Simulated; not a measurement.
TiPbO₃:
```
CELL_PARAMETERS angstrom
      3.91959     0.00000     0.00000
      0.00000     3.91959     0.00000
      0.00000     0.00000     3.91959
ATOMIC_POSITIONS crystal
  Ti 0.50000 0.50000 0.50000
  Pb 0.00000 0.00000 0.00000
  O  0.50000 0.00000 0.50000
  O  0.00000 0.50000 0.50000
  O  0.50000 0.50000 0.00000
```

Relaxed with PBEsol. Special points in fractions of this cell's reciprocal vectors: Γ (0.000, 0.000, 0.000); X (0.000, 0.500, 0.000); M (0.500, 0.500, 0.000); R (0.500, 0.500, 0.500).

List the band energies nearest the valence-band maximum at these points for the unnamed program at the PBEsol level (PAW).

In eV from the valence-band maximum; about four levels below and three above (degenerate sets whole), none deeper than 8.9 eV; points with the same levels are listed once.

```tsv
k	below	above
Γ	-1.63 -1.63 -1.63 -1.06 -1.06 -1.06	1.58 1.58 1.58
X	-1.87 -1.05 -1.05 0.00	1.58 2.66 3.33 3.33
M	-2.83 -2.83 -2.18 -1.56 -0.41	3.36 3.36 4.05
R	-4.57 -4.57 -0.46 -0.46 -0.46	3.67 3.67 3.67
```

Space group Pm-3m (cubic perovskite). This is a known high-temperature phase of the composition, computed here at zero pressure and temperature. The PBEsol relaxation kept the symmetry of its start. At this level the phase is dynamically unstable (imaginary phonons). No spin polarisation was allowed. Spin–orbit coupling is left out wherever it is not named.

Potentials: the earlier of the program's two PAW sets. The files were generated under PBE; for other functionals the program regenerates the frozen cores, and for LDA and PBEsol the local potential too.
